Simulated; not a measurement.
Polymorphs of TaS2, each relaxed with plane-wave PAW PBE:

A: fluorite (Fm-3m), a = 6.034 Å, b = 6.034 Å, c = 6.034 Å, α = 90.00°, β = 90.00°, γ = 90.00°

B: Pnnm, a = 5.820 Å, b = 6.187 Å, c = 3.350 Å, α = 90.00°, β = 90.00°, γ = 90.00°

C: P6_3/mmc, a = 3.3406 Å, b = 3.3406 Å, c = 13.9507 Å, α = 90.00°, β = 90.00°, γ = 120.00°

D: CdI2 type (P-3m1), a = b = 3.377 Å, c = 6.678 Å, α = β = 90.00°, γ = 120.00°

Task: Put the candidates in order of energy per atom at 0 K, lowest first, for PBE.

Result: C (+0 meV/atom), D (+22 meV/atom), B (+170 meV/atom), A (+584 meV/atom)

Constructed cells (a structure type filled with these elements, in neither database checked): A; B. Not the usual ambient phase: A; B; C. Relaxed far from the usual cell of the phase: C; D. Weakly bound layers, chains or molecules computed without a dispersion correction, so cells and soft constants are ill determined: C; D. All cells were relaxed under the symmetry of their starts (and spin orders); stability against distortions was not tested throughout. Rows with no word on spin ran without spin polarisation. Spin–orbit coupling is left out wherever it is not named.

Energies hold the estimated change up to a 700 eV cutoff; steps of a few meV lie near the error of the meshes.

Potentials: the later of the program's two PAW sets.
